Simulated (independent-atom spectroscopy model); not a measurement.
**X-ray reflectivity of GaP / ZrN / Al₂O₃**

Model calculation of the specular X-ray reflectivity by Parratt recursion with Névot-Croce roughness and Henke factors; no beam divergence or background; θ is the grazing angle of incidence, not 2θ. Photon energy 10000 eV; layers from the top.

| layer | density (g/cm³) | thickness (nm) | roughness of its top (nm) |
| --- | --- | --- | --- |
| GaP | 3.77 | 29.3 | 0.17 |
| ZrN | 6.73 | 27.1 | 0.23 |
| Al₂O₃ | 3.95 | substrate | 0.12 |

```csv
θ (°),log₁₀ R
0.06,0.00
0.07,-0.01
0.08,-0.01
0.09,-0.01
0.1,-0.01
0.11,-0.01
0.12,-0.01
0.13,-0.01
0.14,-0.01
0.15,-0.02
0.16,-0.02
0.17,-0.02
0.18,-0.03
0.19,-0.03
0.2,-0.05
0.21,-0.07
0.22,-0.16
0.23,-0.60
0.24,-0.25
0.25,-0.13
0.26,-0.14
0.27,-0.23
0.28,-0.44
0.29,-0.58
0.3,-0.68
0.31,-1.05
0.32,-1.12
0.33,-0.92
0.34,-0.99
0.35,-1.36
0.36,-2.18
0.37,-2.31
0.38,-2.08
0.39,-2.29
0.4,-2.14
0.41,-1.70
0.42,-1.50
0.43,-1.50
0.44,-1.71
0.45,-2.19
0.46,-3.43
0.47,-3.19
0.48,-2.76
0.49,-2.92
0.5,-2.96
0.51,-2.42
0.52,-2.08
0.53,-1.95
0.54,-2.00
0.55,-2.24
0.56,-2.74
0.57,-4.10
0.58,-3.58
0.59,-3.14
0.6,-3.24
0.61,-3.43
0.62,-2.97
0.63,-2.56
0.64,-2.37
0.65,-2.35
```

The reflectivity stays below one half from 0.28° on. Away from its ends the grid shows 8 minima deeper than 0.02 in log₁₀ R, and log₁₀ R is -2.4 at 0.65°.
